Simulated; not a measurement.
BN (rock salt, Fm-3m), DFT-PBEsol with PAW potentials, all energies at zero smearing, with the estimated change up to a 700 eV cutoff added, with one set of potentials and settings (totals compare only within such a set). Cell of 2 atoms (1 N, 1 B): -530.477 eV.

```csv
element,reference phase,E (eV/atom)
N,"P2_13, 8 atoms in the cell",-378.4882
B,"R-3m, 12 atoms in the cell",-152.6698
```

Formation energy per atom, worked out: (-530.477 − 1×(-378.4882) − 1×(-152.6698))/2 = 0.341 eV/atom (33 kJ per mol of atoms), at 0 K, without zero-point energy or fitted corrections.

The cell is a constructed one: a structure type filled with these elements; neither database checked (COD, Materials Project) lists it. It is not the phase usual at ambient conditions (space group No. 186, 194, 216). The PBEsol relaxation kept the symmetry of its start. At this level the phase is dynamically unstable (imaginary phonons). The references are the lowest solids computed at this level, not always the standard phases (solids in place of the gases).

Potentials: the later of the program's two PAW sets.
